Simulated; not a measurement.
A decomposition energy, worked out: CsAs3

Computed with DFT PBE, scalar-relativistic, plane waves, PAW. Settings: cutoff 420 eV, Γ-centred meshes spaced at most about 0.3 Å⁻¹ (2π included), Gaussian smearing. No spin polarisation.

Energies over the elements count from the elements' standard structures at the same level, with no fitted energy shifts.

All energies are static (0 K, no zero-point motion). The reference form of As is held partly by dispersion forces, which this level lacks.

A trial structure of CsAs3 (reached from: random cell; relaxed: space group P4/mmm (No. 123), a = 5.235 Å, c = 7.285 Å) has a formation energy of 0.150 eV/atom. It holds As–As units of three or more atoms (shortest 2.21 Å). At its composition the lowest mixture among the elements and 5 reference phases computed alike (others may be missing) consists of these:

```tsv
phase	source	ΔE_f (eV/atom)
Cs3As7 (Pbca)	Materials Project	-0.408
Cs3As11 (C2/c)	Materials Project	-0.310
```

**Question.** Write the balanced decomposition and find its energy per atom, per formula unit and per mole of formula units.

**Answer.** Balancing Cs and As gives 6 CsAs3 → Cs3As7 + Cs3As11. The left side holds 24 atoms, and the products take 10/24 (Cs3As7) and 14/24 (Cs3As11) of them. The mixture therefore lies at 10/24 × (-0.408) + 14/24 × (-0.310) = -0.351 eV/atom. The reaction energy is -0.351 − (0.150) = -0.501 eV/atom. Times 4 atoms that is -2.004 eV per CsAs3, and times 96.485 it is -193 kJ per mole of CsAs3. Decomposition is downhill, so the trial structure is unstable against this mixture.
